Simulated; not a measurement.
NiBi3 (Cu3Au type), relaxed and computed with several functionals (plane waves, PAW).

```csv
functional,a (Å),ΔH_f (eV/atom),B₀ by P(V) fit (GPa)
PBE,(withheld),(withheld),(withheld)
PBEsol,4.649,0.43,69.5
r²SCAN,4.705,0.58,64.3
```

Question: Fill in the missing entries.

Answer: 
- PBE, a (Å): 4.732
- PBE, ΔH_f (eV/atom): 0.43
- PBE, B₀ by P(V) fit (GPa): 60.1

Constructed cells (a structure type filled with these elements, in neither database checked): NiBi3, Cu3Au type. Began spin-polarised and lost the moments: NiBi3, Cu3Au type with PBE; NiBi3, Cu3Au type with PBEsol; NiBi3, Cu3Au type with r²SCAN. Unstable at this level: NiBi3, Cu3Au type with PBEsol. All cells were relaxed under the symmetry of their starts (and spin orders); stability against distortions was not tested throughout. Spin–orbit coupling is left out wherever it is not named.

Potentials: the earlier of the program's two PAW sets. The files were generated under PBE; for other functionals the program regenerates the frozen cores, and for LDA and PBEsol the local potential too.

The program is a plane-wave DFT code.

Formation energies count from the lowest solids of the elements computed at the same level, not from gases.
